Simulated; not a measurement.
SnO$_{2}$ (anatase, space group No. 141) under volume change, DFT-r²SCAN with PAW potentials, shape and atoms relaxed at each volume.

```tsv
V (Å³/atom)	E − E(relaxed) (meV/atom)	P (GPa)	gap on the k-mesh (eV)
12.375	65.0	18.12	3.16
12.783	27.7	11.41	2.89
13.191	6.6	5.31	2.61
13.599	0.0	0.01	2.33
14.007	5.9	-4.56	2.07
14.415	22.6	-8.44	1.81
14.823	48.4	-11.69	1.58
```

Task: What does a third-order Birch–Murnaghan fit give for V₀, B₀ and B′?

Result: V₀ = 13.60 Å³/atom, B₀ = 161 GPa, B′ = 3.7.

Task: How does the gap respond to pressure near equilibrium?

Result: dE_g/d ln V ≈ -8.8 eV, so dE_g/dP = −(dE_g/d ln V)/B₀ ≈ 55 meV/GPa (for the gap sampled on this mesh).

Space group I4_1/amd (anatase). The first step of the workflow began from a Materials Project structure, measured or hypothetical; the Crystallography Open Database copy checked does not list it. It is not the phase usual at ambient conditions (space group No. 136). The r²SCAN relaxation kept the symmetry of its start; whether a distortion lowers the energy is not shown. Scalar-relativistic: spin–orbit coupling is off unless named, which matters more the heavier the elements.

Potentials: the later of the program's two PAW sets.
